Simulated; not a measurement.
A starting guess for YTaN$_{3}$:

```
CELL_PARAMETERS angstrom
      4.06000     0.00000     0.00000
      0.00000     4.06000     0.00000
      0.00000     0.00000     4.06000
ATOMIC_POSITIONS crystal
  Y  0.00000 0.00000 0.00000
  Ta 0.50000 0.50000 0.50000
  N  0.50000 0.50000 0.00000
  N  0.50000 0.00000 0.50000
  N  0.00000 0.50000 0.50000
```

Problem. What pressure does r²SCAN in a plane-wave PAW code find here?

Solution. -4.8 GPa.

Problem. Cell and atoms are relaxed under the start's symmetry. What changes?

Solution. The volume shrinks by 2.3 % and the energy changes by -5 meV/atom; space group Pm-3m. Structure at the end of this first relaxation, on a coarse k-mesh:
```
CELL_PARAMETERS angstrom
      4.02909     0.00000     0.00000
      0.00000     4.02909     0.00000
      0.00000     0.00000     4.02909
ATOMIC_POSITIONS crystal
  Y  0.00000 0.00000 0.00000
  Ta 0.50000 0.50000 0.50000
  N  0.50000 0.50000 0.00000
  N  0.50000 0.00000 0.50000
  N  0.00000 0.50000 0.50000
```

The start of the workflow was typed in or built on a structure type; neither database checked (COD, Materials Project) lists it. Its standing as an ambient phase is unchecked. The cell was relaxed with r²SCAN under the symmetry of its start; whether a distortion lowers the energy is not shown. The run is not spin-polarised. Scalar-relativistic: spin–orbit coupling is off unless named, which matters more the heavier the elements.

Potentials: the later of the program's two PAW sets.
